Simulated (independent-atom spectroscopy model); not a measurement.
Model calculation of the refractive index n = 1 − δ + i β from Henke atomic scattering factors, independent atoms; the tables cover 30 eV to 30 keV.

The intended calculation: Te₃MoWSe, density 5.871 g/cm³, photon energy 12398.4 eV.

Q: This was typed. What does the program do?

```yaml
formula: Te3MoWSe
density: -5.871   # g/cm3
photon_energy: 12398.4   # eV
```

A: It refuses the input: density must be positive. The density has a minus sign. The sound input gives δ = 6.346e-06 and β = 4.950e-07.
